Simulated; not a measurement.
AlMgScO$_{4}$:
```yaml
crystal:
  lattice:
    - [3.21307, 0.00000, 0.00000]
    - [-1.60653, 2.78260, 0.00000]
    - [0.00000, 0.00000, 39.00000]
  atoms:
    - { symbol: O, position: [0.00000, 0.00000, 0.58152] }
    - { symbol: Al, position: [0.33333, 0.66667, 0.43153] }
    - { symbol: O, position: [0.33333, 0.66667, 0.47488] }
    - { symbol: Mg, position: [0.66667, 0.33333, 0.58075] }
    - { symbol: O, position: [0.66667, 0.33333, 0.52658] }
    - { symbol: Sc, position: [0.00000, 0.00000, 0.50932] }
    - { symbol: O, position: [0.00000, 0.00000, 0.41848] }
```
The layer is periodic in x and y and isolated along z.

Relaxed with r²SCAN+D4. Special points in fractions of this cell's reciprocal vectors: Γ (0.000, 0.000, 0.000); M (0.500, 0.000, 0.000); K (0.333, 0.333, 0.000).

Question: List the band energies nearest the valence-band maximum at these points for the unnamed program at the r²SCAN+D4 level (PAW).

Answer: In eV from the valence-band maximum; about four levels below (degenerate sets whole) and at most the lowest one above, none deeper than 8.9 eV; … stands for higher levels left out; points with the same levels are listed once.

```tsv
k	below	above
Γ	-2.36 -2.36 -0.36 -0.07 -0.07	0.54 …
M	-2.92 -1.72 -0.22 0.00	…
K	-2.81 -1.33 -0.95 -0.02	…
```

Space group P3m1 (InGaZnO4 single slab-type). The layer was typed in or built on a layer type; whether it exists free-standing was not checked. The cell was relaxed with r²SCAN+D4 under the symmetry of its start; its stability against distortions is not shown here. No spin polarisation was allowed.

Potentials: the later of the program's two PAW sets.
